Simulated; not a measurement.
RbF:
```
RbF
1.0
    0.00000     2.87168     2.87168
    2.87168     0.00000     2.87168
    2.87168     2.87168     0.00000
Rb F
1 1
Direct
  0.00000   0.00000   0.00000
  0.50000   0.50000   0.50000
```

Relaxed with PBE. Special points in fractions of this cell's reciprocal vectors: Γ (0.000, 0.000, 0.000); X (0.500, 0.000, 0.500); U (0.625, 0.250, 0.625); K (0.375, 0.375, 0.750); L (0.500, 0.500, 0.500); W (0.500, 0.250, 0.750).

Q: List the band energies nearest the valence-band maximum at these points for the unnamed program at the PBE with spin–orbit coupling level (PAW).

A: In eV from the valence-band maximum; about four levels below and three above (degenerate sets whole), none deeper than 8.9 eV; points with the same levels are listed once.

```json
[
 {"k": "Γ", "below": "-0.04 -0.04 -0.04 -0.04", "above": "5.49 5.49 9.81 9.81 9.81 9.81"},
 {"k": "X", "below": "-0.03 -0.03 0.00 0.00", "above": "7.34 7.34 9.10 9.10"},
 {"k": "U", "below": "-0.18 -0.18 -0.05 -0.05", "above": "8.08 8.08 9.92 9.92"},
 {"k": "L", "below": "-0.40 -0.40 -0.37 -0.37", "above": "7.95 7.95 10.19 10.19"},
 {"k": "W", "below": "-0.06 -0.06 -0.04 -0.04", "above": "8.88 8.88 8.92 8.92"}
]
```

Space group Fm-3m (rock salt). The PBE relaxation kept the symmetry of its start; phonons on a q-mesh show no instability.

Potentials: the later of the program's two PAW sets.
